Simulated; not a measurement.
## CsAgAs and its competing phases

Computed with DFT PBE, scalar-relativistic, plane waves, PAW. Settings: cutoff 420 eV, Γ-centred meshes spaced at most about 0.3 Å⁻¹, and about 0.25 Å⁻¹ or finer for metals (2π included), Gaussian smearing. No spin polarisation.

The zero of energy is the elements' standard structures at the same level; no fitted shifts are applied.

Temperature and zero-point effects are left out. The reference form of As is held partly by dispersion forces, which this level lacks.

The competitors are the elements and 6 reference phases of this chemical system (from databases or known types: Ag3As, Cs2As3, Cs3As, Cs3As11, Cs3As7, CsAs), relaxed at the same level; other known phases may be missing.

The candidate was reached from: PrNiAs type (P-6m2).

```
CELL_PARAMETERS angstrom
4.45248 0.00000 0.00000
-2.22624 3.85596 0.00000
0.00000 0.00000 5.89390
ATOMIC_POSITIONS crystal
Cs 0.66667 0.33333 0.50000
Ag 0.00000 0.00000 0.00000
As 0.33333 0.66667 0.00000
```

Question: Into what would it decompose?

Answer: Its formation energy is -0.173 eV/atom. The lowest competing mixture at this composition is this:

```csv
phase,space group,source,share of atoms,ΔE_f (eV/atom)
Ag,-,element,0.3333,-0.0048
CsAs,P-62m (No. 189),COD,0.6667,-0.419
```

The lowest database cell of Ag (-0.0048) lies slightly below the reference, hence the non-zero entry.

The mixture lies at -0.281 eV/atom, and the candidate lies 108 meV/atom above it. The candidate matches no cell in the subsets of the Crystallography Open Database and the Materials Project at hand. It is metastable at best. Whether it is a true minimum wasn't tested by phonons.
